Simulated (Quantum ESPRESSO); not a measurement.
An isovalent swap in CaHCl: field gradients

Host, cell and atoms relaxed with PBE and no dispersion term (field gradients by PBE PAW (JTH datasets; density from pw.x of a modified build of Quantum ESPRESSO, gradients reconstructed from it by a script), 30 Ha, k-mesh 6×6×3 through Γ):

```
site             site symmetry  Vzz (a.u.)   η_Q       ∣C_Q∣ (MHz)
---------------  -------------  ----------  ----  ----------------
Ca (atoms 1, 2)            4mm       0.143  0.00       1.37 (⁴³Ca)
H (atoms 3, 4)            -4m2  under 0.02     –  under 0.013 (²H)
Cl (atoms 5, 6)            4mm      -0.282  0.00       5.41 (³⁵Cl)
```

Its cell: a = b = 3.7453 Å, c = 7.7194 Å, α = β = γ = 90.00°.

Changed cell (atom 1 is the new one; 30 Ha, k-mesh 6×6×4 through Γ):

```xyz
6
Lattice="3.9876 0.0000 0.0000 0.0000 3.9876 0.0000 0.0000 0.0000 6.9789" Properties=species:S:1:pos:R:3 pbc="T T T"
Sr     0.0000     1.9938     5.5943
Ca     1.9938     0.0000     1.3504
H      1.9938     1.9938     0.0636
H      0.0000     0.0000     0.0636
Cl     1.9938     0.0000     4.4977
Cl     0.0000     1.9938     2.3884
```
The cell was made here from a computed Materials Project entry: one of 2 Ca replaced by Sr, cell and atoms relaxed (PBE without dispersion, pw.x of Quantum ESPRESSO, symmetry kept). The parent is CaHCl in P4/nmm; whether this form has been observed was not checked. The swapped cell is a model, not a known phase. Stability against distortions was not tested.

Quadrupole moments taken as inputs (sizes, barn, from the tables of PySCF and pymatgen): ⁴³Ca 0.0408, ²H 0.00286, ³⁵Cl 0.0817, ⁸⁷Sr 0.305.

Convention: |Vzz| is the largest principal value, η_Q = (Vxx − Vyy)/Vzz, |C_Q| = |eQVzz/h|. Cores are frozen. Against all-electron runs on small test molecules, this scheme's |Vzz| missed by −3 to −9 % on Cl. Sr, Ca had no test against all-electron runs.

Task: What do the sites of the changed cell show?

Result: 
```tsv
site	distance to atom 1 (Å)	Vzz (a.u.)	η_Q	∣C_Q∣ (MHz)
Sr (atom 1)	–	0.089	0.00	6.35
Ca (atom 2)	3.93	0.096	0.00	0.92
H (atoms 3, 4)	2.46	under 0.02	–	under 0.013
Cl1 (atom 5)	3.03	-0.044	0.00	0.84
Cl2 (atom 6)	3.21	-0.210	0.00	4.03
```
The swap repeats in every cell, so this is an ordered compound and not a dilute impurity.
